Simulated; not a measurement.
A starting guess for Tc:

```yaml
crystal:
  lattice:
    - [2.74000, 0.00000, 0.00000]
    - [-1.37000, 2.37291, 0.00000]
    - [0.00000, 0.00000, 4.39496]
  atoms:
    - { symbol: Tc, position: [0.33333, 0.66667, 0.75000] }
    - { symbol: Tc, position: [0.66667, 0.33333, 0.25000] }
```

### Question
What pressure does PBEsol in a plane-wave PAW code find here?

### Answer
-6.4 GPa.

### Question
Cell and atoms are relaxed under the start's symmetry. What changes?

### Answer
The volume shrinks by 2.0 % and the energy changes by -6 meV/atom; space group P6_3/mmc. Structure at the end of this first relaxation, on a 14×14×8 k-mesh:
```yaml
crystal:
  lattice:
    - [2.72329, 0.00000, 0.00000]
    - [-1.36165, 2.35844, 0.00000]
    - [0.00000, 0.00000, 4.35936]
  atoms:
    - { symbol: Tc, position: [0.33333, 0.66667, 0.75000] }
    - { symbol: Tc, position: [0.66667, 0.33333, 0.25000] }
```

Symmetry was held in the PBEsol relaxation. The run is not spin-polarised.

Potentials: the earlier of the program's two PAW sets (Tc and Pm come from another file). The files were generated under PBE; for other functionals the program regenerates the frozen cores, and for LDA and PBEsol the local potential too.
